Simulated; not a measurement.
An input:

Input:
```yaml
crystal:
  lattice:
    - [-2.096848976, 2.096848976, 2.096848976]
    - [2.096848976, -2.096848976, 2.096848976]
    - [2.096848976, 2.096848976, -2.096848976]
  atoms:
    - { symbol: Na, position: [0.0, 0.0, 0.0] }
kpoints:
  mp_grid: { grid: [14, 14, 14] }
basis: { xc_grid: 2 }
hamiltonian:
  xc: pbe
  pseudopotentials: { kind: paw }
scf:
  occupations: { method: gaussian, width: 0.1 }
relax:
  f_tol: 0.01
  max_steps: 60
  cell: { stress_tol: 0.004 }
output: { eigenvalues: true }
```

Problem. How many symmetry operations and irreducible k-points will the run report?

Solution. 48 operations, 104 of 2744 k-points.

Problem. With a cutoff of 420 eV, how many plane waves at Γ?

Solution. 683.

It took about 8 core-seconds (a rough figure) on shared server cores.

Space group Im-3m (bcc (W type)). The PBE relaxation kept the symmetry of its start.

Potentials: the later of the program's two PAW sets.

The program is a plane-wave DFT code.
